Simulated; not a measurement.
According to DFT-PBEsol with PAW potentials, Ba₂ZnN₂ in the tetragonal phase (I4/mmm; Ba on 4e, Zn on 2a, N on 4e) relaxes to a = 4.124 Å, c = 12.795 Å. Zn has 2 nearest neighbours from 1.82 Å (linear). Against the elements it lies at -0.53 eV/atom, with no fitted shifts.

It is gapped at this level: 0.42 eV (smallest direct gap 0.43 eV). The valence maximum lies at Γ and the conduction minimum at X (2 equivalent valleys). HSE06 on the same cell gives 1.20 eV. Gap from PBEsol with spin–orbit coupling: 0.36 eV. Electrons at the band edge weigh 0.43, 2.2, 2.4 mₑ (principal values).

An equation-of-state fit gives a bulk modulus of 57.5 GPa. Perturbation theory gives ε∞ = 6.03 (xx = yy), 10.8 (zz). Born charges are Ba +3.03, Zn +0.63, N -3.34 e. Bader charges are Ba +1.31, Zn +0.49, N -1.55 e.

The workflow started from a Materials Project entry (that database holds measured and hypothetical structures alike); the Crystallography Open Database files this formula in space group No. 139, but the cells were not matched. Its standing as an ambient phase is unchecked. Symmetry was held in the PBEsol relaxation; whether a distortion lowers the energy is not shown. The references are the lowest solids computed at this level, not always the standard phases (solids in place of the gases). Spin–orbit coupling is left out wherever it is not named.

Potentials: the later of the program's two PAW sets.
